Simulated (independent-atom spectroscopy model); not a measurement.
Calculated thin-foil intensities (RBEB ionisation, xraylib yields and rates) for an ideal detector. Only a fixed set of main lines is modelled (Kα, Kβ; from Sc Lℓ, Lη, Lα, Lβ1-4,6,15, Lγ1-3; from Gd Mα and Mβ, which are rough), and Siegbahn partners within 80 eV are merged at their weighted mean. Lines under 0.5 % are left out. Conditions: 300 keV beam, spectrum up to 20 keV.

Q: Every element of the compound shows at least one peak. Which elements are present, and in what ratio?

| energy (keV) | relative intensity |
| --- | --- |
| 0.811 | 0.58 |
| 0.929 | 9.2 |
| 0.949 | 2.4 |
| 1.254 | 100.0 |
| 2.422 | 15.6 |
| 2.525 | 8.0 |
| 8.041 | 9.4 |
| 8.905 | 1.3 |
| 9.419 | 0.54 |
| 10.731 | 1.0 |
| 10.839 | 9.0 |
| 12.976 | 1.9 |
| 13.024 | 3.5 |
| 15.248 | 0.71 |

In this model the signal per atom, relative to the largest, is 0.599 for the peak at 8.041, 0.458 for the peak at 1.254, 1.00 for the peak at 2.422.

A: Mg₁₄CuBi. Assignments: 0.811 Cu Lℓ, 0.929 Cu Lα1,2, 0.949 Cu Lβ1, 1.254 Mg Kα1,2, 2.422 Bi Mα1,2, 2.525 Bi Mβ, 8.041 Cu Kα1,2, 8.905 Cu Kβ1,3, 9.419 Bi Lℓ, 10.731 Bi Lα2, 10.839 Bi Lα1, 12.976 Bi Lβ2,15, 13.024 Bi Lβ1, 15.248 Bi Lγ1. Intensity over signal per atom gives Cu 9.4/0.599 ≈ 16, Mg 100.0/0.458 ≈ 220, Bi 15.6/1.00 ≈ 16, in the ratio 1 : 14 : 1.
